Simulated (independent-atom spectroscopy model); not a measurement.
# X-ray reflectivity of NbN / MgF₂ / NiO / MgO

Calculated: specular X-ray reflectivity by Parratt recursion with Névot-Croce roughness and Henke factors; no beam divergence or background; θ is the grazing angle of incidence, not 2θ. Photon energy 17479.3 eV; layers from the top.

```
layer  density (g/cm³)  thickness (nm)  roughness of its top (nm)
  NbN             7.39            14.7                       0.49
 MgF₂             3.06            11.5                       0.72
  NiO             6.38            8.31                       0.86
  MgO             3.58       substrate                       0.79
```

(θ (°), log₁₀ R): (0.060, 0.00), (0.070, -0.01), (0.080, -0.01), (0.090, -0.01), (0.100, -0.01), (0.110, -0.01), (0.120, -0.01), (0.130, -0.02), (0.140, -0.06), (0.150, -0.07), (0.160, -0.05), (0.170, -0.08), (0.180, -0.20), (0.190, -0.77), (0.200, -1.62), (0.210, -0.99), (0.220, -1.18), (0.230, -2.21), (0.240, -1.94), (0.250, -1.33), (0.260, -1.23), (0.270, -1.34), (0.280, -1.58), (0.290, -1.86), (0.300, -2.11), (0.310, -2.50), (0.320, -3.51), (0.330, -2.83), (0.340, -2.26), (0.350, -2.09), (0.360, -2.16), (0.370, -2.44), (0.380, -2.86), (0.390, -2.72), (0.400, -2.42), (0.410, -2.33), (0.420, -2.44), (0.430, -2.79), (0.440, -3.64), (0.450, -4.11), (0.460, -3.18), (0.470, -2.95), (0.480, -2.94), (0.490, -3.02), (0.500, -3.07), (0.510, -3.07), (0.520, -3.10), (0.530, -3.23), (0.540, -3.46), (0.550, -3.69)

The reflectivity stays below one half from 0.19° on. Away from its ends the grid shows 5 minima deeper than 0.02 in log₁₀ R, and log₁₀ R is -3.7 at 0.55°.
